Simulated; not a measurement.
# How far is this MnB3 from the hull?

The calculation used an electronic-structure code, DFT PBE, scalar-relativistic, plane waves, PAW. All cells share a 420 eV cutoff and Γ-centred k meshes spaced at most about 0.3 Å⁻¹ (about 0.25 or finer for metals, 2π included). Spin is collinear in cells that carry moments; the others ran without spin or lost their moments.

Formation energies are uncorrected and refer to the elements' standard structures at the same level.

All energies are static (0 K, no zero-point motion). The magnetic state reached may not be the lowest.

The competitors are the elements and 5 reference phases of this chemical system (from databases or known types: Mn2B, Mn3B4, MnB, MnB2, MnB4), relaxed at the same level; other known phases may be missing.

The candidate was reached from: random cell.

```yaml
crystal:
  lattice:
    - [2.82585, 0.00000, 0.00000]
    - [0.00000, 2.82585, 0.00000]
    - [0.00000, 0.00000, 4.50525]
  atoms:
    - { symbol: Mn, position: [0.50000, 0.50000, 0.01041] }
    - { symbol: B, position: [0.50000, 0.50000, 0.55648] }
    - { symbol: B, position: [0.50000, 0.00000, 0.33809] }
    - { symbol: B, position: [0.00000, 0.50000, 0.33809] }
```

**Question.** Where does it stand against these competitors?

**Answer.** Not stable. Its formation energy is 0.610 eV/atom. The lowest competing mixture at this composition is this:

```tsv
phase	space group	source	share of atoms	ΔE_f (eV/atom)
MnB	Pnma (No. 62)	COD	0.1667	-0.489
MnB4	Pnnm (No. 58)	Materials Project	0.8333	-0.281
```

The mixture lies at -0.316 eV/atom, and the candidate lies 0.93 eV/atom above it. The candidate matches no cell in the subsets of the Crystallography Open Database and the Materials Project at hand. A phase this far over the hull is unlikely to be made. It holds B–B nets (shortest 1.72 Å).
